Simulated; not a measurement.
Al3BC3:
```xyz
42
Lattice="5.9010 0.0000 0.0000 -2.9505 5.1104 0.0000 0.0000 0.0000 15.8618" Properties=species:S:1:pos:R:3 pbc="T T T"
Al    -0.9458     1.6381     9.8772
Al     4.0094     0.0000     1.9463
Al     2.0047     3.4723     9.8772
Al    -2.0047     3.4723     1.9463
Al     1.8915     0.0000     9.8772
Al     0.9458     1.6381     1.9463
Al     1.0232     1.7723     5.9910
Al    -1.0232     1.7723    13.9219
Al     3.8545     0.0000     5.9910
Al     1.9272     3.3381    13.9219
Al    -1.9272     3.3381     5.9910
Al     2.0465     0.0000    13.9219
Al     2.9505     1.7035     3.7914
Al     0.0000     3.4069    11.7223
Al     0.0000     3.4069     3.7914
Al     2.9505     1.7035    11.7223
Al     0.0000     0.0000    12.1537
Al     0.0000     0.0000     4.2228
B      0.0000     0.0000    15.7105
B      0.0000     0.0000     7.7796
B      0.0000     3.4069     0.0975
B      2.9505     1.7035     8.0284
B      2.9505     1.7035     0.0975
B      0.0000     3.4069     8.0284
C      0.0000     0.0000    14.2801
C      0.0000     0.0000     6.3492
C      0.0000     3.4069     1.5389
C      2.9505     1.7035     9.4698
C      2.9505     1.7035     1.5389
C      0.0000     3.4069     9.4698
C      1.9678     3.4083    11.8986
C     -1.9678     3.4083     3.9677
C      1.9654     0.0000    11.8986
C      0.9827     1.7021     3.9677
C     -0.9827     1.7021    11.8986
C      3.9356     0.0000     3.9677
C      0.0000     0.0000     1.2917
C      0.0000     0.0000     9.2226
C      0.0000     3.4069    14.5196
C      2.9505     1.7035     6.5887
C      2.9505     1.7035    14.5196
C      0.0000     3.4069     6.5887
```

Relaxed with PBEsol. Special points in fractions of this cell's reciprocal vectors: Γ (0.000, 0.000, 0.000); M (0.500, 0.000, 0.000); K (0.333, 0.333, 0.000); A (0.000, 0.000, 0.500); L (0.500, 0.000, 0.500); H (0.333, 0.333, 0.500).

Question: List the band energies nearest the valence-band maximum at these points for the unnamed program at the PBEsol level (PAW).

Answer: In eV from the valence-band maximum; about four levels below and three above (degenerate sets whole), none deeper than 8.9 eV; points with the same levels are listed once.

```json
[
 {"k": "Γ", "below": "-0.46 -0.46 0.00 0.00", "above": "2.41 2.41 2.46 2.46"},
 {"k": "M", "below": "-1.06 -0.82 -0.81 -0.53", "above": "1.64 2.11 2.97"},
 {"k": "K", "below": "-1.13 -0.38 -0.38 -0.38", "above": "2.29 2.36 2.36"},
 {"k": "A", "below": "-0.15 -0.15 -0.15 -0.15", "above": "2.01 2.01 2.01 2.01"},
 {"k": "L", "below": "-0.93 -0.93 -0.93 -0.93 -0.81 -0.81", "above": "1.85 1.85 3.00 3.00"},
 {"k": "H", "below": "-0.64 -0.64 -0.64 -0.64 -0.64 -0.64", "above": "2.38 2.38 2.42 2.42 2.42 2.42"}
]
```

Space group P6_3cm. The first step of the workflow began from a Materials Project structure, measured or hypothetical; the Crystallography Open Database copy checked does not list it. Whether it is the stable phase at ambient conditions was not checked. The PBEsol relaxation kept the symmetry of its start; its stability against distortions is not shown here.

Potentials: the earlier of the program's two PAW sets. The files were generated under PBE; for other functionals the program regenerates the frozen cores, and for LDA and PBEsol the local potential too.
